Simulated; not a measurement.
Structure from Materials Project entry mp-1751 (possibly hypothetical), not relaxed further. The listed cell was then made from it by scaling, straining or moving an atom.

ThSb: DFT, LDA, all-electron LAPW, scalar-relativistic. What sets it apart from a plain run of this crystal: z strained by -1.5 % at fixed volume.

```yaml
crystal:
  lattice:
    - [0.0, 3.2133708012, 3.1413417681]
    - [3.2133708012, 0.0, 3.1413417681]
    - [3.2133708012, 3.2133708012, 0.0]
  atoms:
    - { symbol: Th, position: [0.5, 0.5, 0.5] }
    - { symbol: Sb, position: [0.0, 0.0, 0.0] }
kpoints:
  mp_grid: { grid: [10, 10, 10] }
scf:
  occupations: { method: fermi_dirac, width: 0.03 }
hamiltonian:
  xc: lda
  pseudopotentials: { kind: all_electron, lapw: { basis_error: 0.001 } }
output:
  forces: true
  stress: true
  eigenvalues: true
```

Output (standing set-up lines are left out):

```
LAPW: plane waves up to 6.887 Å⁻¹, error target 1.0e-3 eV per atom; small_component_spin mean_spin; Sb in spheres of 1.592 Å, 23 of its electrons in bands, Dirac shells []; Th in spheres of 1.549 Å, 30 of its electrons in bands, Dirac shells []
Basis set: ecut = 180.72521029344614 eV, 339 PW (Γ), exchange–correlation at level 2
Symmetry: 16 space group operations
Space group: I4/mmm (ITA 139), of the structure as read, at distance tolerance 4.0e-5 Å
k-points: 102 of 1000
iter 1 solved again at ethr=5.82e-4 eV; its pass at ethr=1.00e-1 eV (dr2=3.09e-1 eV) is discarded
SCF iter   1: F=—  HF=-895163.287243 eV  |F-HF|=—  |Δ(HF+E_count)|=         —  Δρ=1.51e-2  dr2=3.09e-1  ethr=5.82e-4  ⟨swp⟩=2.7  Hψ=21404  notcnv=0
preconditioner: auto → Kerker (q_TF=auto, 2.638 Å⁻¹)  [metal: Δε(μ)=0.021 eV  Ē_g=5.223 eV  σ=0.030 eV  W_gap=0.17  n_scr=14 (ndim 8)  ℏωp=13.8 eV  f_vac=0.000  D(μ)=1.90/eV (n_scr^D=14)]
SCF iter   2: F=—  HF=-895163.254502 eV  |F-HF|=—  |Δ(HF+E_count)|=   3.27e-2  Δρ=1.29e-2  dr2=2.69e-1  ethr=5.82e-4  ⟨swp⟩=2.5  Hψ=10660  notcnv=0  defer=2
SCF iter   3: F=—  HF=-895163.201730 eV  |F-HF|=—  |Δ(HF+E_count)|=   5.28e-2  Δρ=5.77e-3  dr2=5.41e-2  ethr=5.07e-4  ⟨swp⟩=2.1  Hψ=10597  notcnv=0  defer=1
SCF iter   4: F=—  HF=-895163.192299 eV  |F-HF|=—  |Δ(HF+E_count)|=   9.43e-3  Δρ=2.48e-3  dr2=1.08e-2  ethr=1.02e-4  ⟨swp⟩=2.0  Hψ=10078  notcnv=0
iter 5 solved again at ethr=8.59e-7 eV; its pass at ethr=2.04e-5 eV (dr2=4.55e-4 eV) is discarded
SCF iter   5: F=—  HF=-895163.191827 eV  |F-HF|=—  |Δ(HF+E_count)|=   4.72e-4  Δρ=5.86e-4  dr2=4.55e-4  ethr=8.59e-7  ⟨swp⟩=2.0  Hψ=16806  notcnv=0
SCF iter   6: F=—  HF=-895163.191383 eV  |F-HF|=—  |Δ(HF+E_count)|=   4.44e-4  Δρ=4.09e-4  dr2=1.35e-4  ethr=8.59e-7  ⟨swp⟩=2.0  Hψ=10086  notcnv=0
SCF iter   7: F=—  HF=-895163.191404 eV  |F-HF|=—  |Δ(HF+E_count)|=   2.14e-5  Δρ=9.02e-5  dr2=8.49e-6  ethr=2.55e-7  ⟨swp⟩=2.0  Hψ=10086  notcnv=0
SCF iter   8: F=—  HF=-895163.191390 eV  |F-HF|=—  |Δ(HF+E_count)|=   1.43e-5  Δρ=2.17e-5  dr2=2.05e-7  ethr=1.60e-8  ⟨swp⟩=2.1  Hψ=10100  notcnv=0
SCF iter   9: F=-895163.191390 eV  HF=-895163.191390 eV  |F-HF|=1.29e-8  |Δ(HF+E_count)|=   4.35e-8  Δρ=9.34e-6  dr2=4.08e-8  ethr=3.88e-10  ⟨swp⟩=2.7  Hψ=10177  notcnv=0
SCF 1 converged in 9 iterations: F = -895163.191390 eV  dr2 = 4.08e-8
SCF converged after 9 iterations
Free energy (F): -895163.191390 eV
Harris-Foulkes:  -895163.191390 eV  (|F-HF|=1.29e-8)
Internal energy: -895163.186342 eV  (E = F + TS)
E sigma→0 (E₀):  -895163.188866 eV
Entropy (-TS):   -0.005048 eV (-2.524 meV/atom)
Fermi energy:    16.233115 eV
--- Per-component energies (eV) ---
  E_band       = -3020.235261
  E_kinetic    = 1043842.275356
  E_xc         = -16567.968841
  E_electrostatic = -1922437.492857  (all electrons and nuclei)
  E_smearing   = -0.005048  (= −TS)
  E_closure    = 0.000000  (closes the sum)
  E_atoms      = -895148.538541  (free atoms, spherical and without spin; not in F)
  Σ components = -895163.191390   (vs F -895163.191390, Δ=0.00e0)
  Basis errors (estimates in eV, not in F): energy 4.8e-4 per atom: plane waves 4.4e-4 (2.5e-4 summed), levels above the bands 1.1e-25, relativity 7.4e-9, radial functions 3.4e-5, core shells 2.9e-7; eigenvalues (radial functions only) 8.9e-7; not estimated: angular momenta, meshes, grids; target (lapw.basis_error) 1.0e-3; muffin-tin radii Sb 1.592 Å, Th 1.549 Å
--- Forces (eV/Å), atoms counted from 1 ---
  atom   1  Th     0.00000000     0.00000000    -0.00000000
  atom   2  Sb    -0.00000000     0.00000000     0.00000000
  max |Σ_I F_I| component: 5.72e-30 eV/Å
--- Stress (GPa, compression-positive) ---
       -5.770671       0.000000       0.000000
        0.000000      -5.770671       0.000000
        0.000000       0.000000      -1.775180
  P = ⅓ Tr σ = -4.4388 GPa (-44.388 kbar)
--- Band table (eV; the first three rows and the last of 102) ---
  k-point 0: bands = ["-260.1502", "-167.8262", "-167.8262", "-167.8091", "-127.0461", "-80.1772", "-80.1772", "-80.1707", "-68.5168", "-68.5093", "-68.5050", "-68.5050", "-68.4927", "-24.1705", "-12.2817", "-12.2797", "-12.2383", "-12.2358", "-12.2358", "-1.8750", "-1.8643", "-1.8643", "5.7891", "15.0044", "15.0044", "15.0775", "16.1630", "16.1630", "16.3265", "17.0329", "17.0871", "17.1527"]
  k-point 1: bands = ["-260.1502", "-167.8262", "-167.8262", "-167.8091", "-127.0461", "-80.1772", "-80.1772", "-80.1707", "-68.5168", "-68.5093", "-68.5050", "-68.5050", "-68.4927", "-24.1694", "-12.2822", "-12.2800", "-12.2381", "-12.2356", "-12.2356", "-1.9140", "-1.8698", "-1.8656", "5.9294", "14.4727", "14.6980", "14.7558", "16.1880", "16.2914", "16.3989", "17.2369", "17.2920", "17.3410"]
  k-point 2: bands = ["-260.1502", "-167.8262", "-167.8262", "-167.8091", "-127.0461", "-80.1772", "-80.1772", "-80.1707", "-68.5168", "-68.5093", "-68.5050", "-68.5050", "-68.4927", "-24.1666", "-12.2835", "-12.2810", "-12.2378", "-12.2353", "-12.2350", "-2.0274", "-1.8688", "-1.8682", "6.3136", "13.4441", "14.1444", "14.1912", "16.2038", "16.5855", "16.6530", "17.5236", "17.5855", "17.6109"]
  k-point 101: bands = ["-260.1502", "-167.8262", "-167.8262", "-167.8091", "-127.0461", "-80.1772", "-80.1772", "-80.1707", "-68.5168", "-68.5093", "-68.5050", "-68.5050", "-68.4927", "-24.1560", "-12.2776", "-12.2759", "-12.2397", "-12.2313", "-12.2313", "-2.1988", "-2.0030", "-2.0030", "6.5385", "13.9877", "14.5388", "14.7477", "14.7477", "17.4563", "17.4937", "17.6732", "17.6732", "17.9499"]
```

Cost: a run of the calculation behind this (2 atoms in its input) took 31 s (wall time) on one thread (processor not recorded). The program was a development build.
